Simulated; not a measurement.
CaZrN$_{2}$:
```
CELL_PARAMETERS angstrom
      1.64299     0.94858     5.55581
     -1.64299     0.94858     5.55581
      0.00000    -1.89716     5.55581
ATOMIC_POSITIONS crystal
  Ca 0.00000 0.00000 0.00000
  Zr 0.50000 0.50000 0.50000
  N  0.23853 0.23853 0.23853
  N  0.76147 0.76147 0.76147
```

Relaxed with PBEsol. Special points in fractions of this cell's reciprocal vectors: Γ (0.000, 0.000, 0.000); T (0.500, 0.500, 0.500); H2 (0.814, 0.186, 0.500); H0 (0.500, -0.186, 0.186); L (0.500, 0.000, 0.000); S0 (0.343, -0.343, 0.000); S2 (0.657, 0.000, 0.343); F (0.500, 0.000, 0.500).

**Question.** List the band energies nearest the valence-band maximum at these points for PBEsol in a plane-wave PAW code.

**Answer.** In eV from the valence-band maximum; about four levels below and three above (degenerate sets whole), none deeper than 8.9 eV; points with the same levels are listed once.

```tsv
k	below	above
Γ	-3.00 -3.00 -0.26 0.00 0.00	2.63 2.63 2.96
T	-2.78 -2.78 -2.21 -0.60 -0.60	2.97 2.97 3.64
H2	-2.78 -2.03 -2.00 -1.50	2.75 3.79 4.50
L	-2.42 -2.42 -1.73 -1.09	2.13 3.27 5.07
S0	-2.85 -2.07 -1.98 -1.50	2.83 4.13 4.18
F	-2.68 -2.14 -0.66 -0.62	0.37 5.07 5.11
```

Space group R-3m. The workflow started from a Materials Project entry (that database holds measured and hypothetical structures alike); the Crystallography Open Database copy checked does not list it. Its standing as an ambient phase is unchecked. The cell was relaxed with PBEsol under the symmetry of its start; of distortions, only those at the zone centre were tested. No spin polarisation was allowed. Spin–orbit coupling is left out wherever it is not named.

Potentials: the later of the program's two PAW sets.
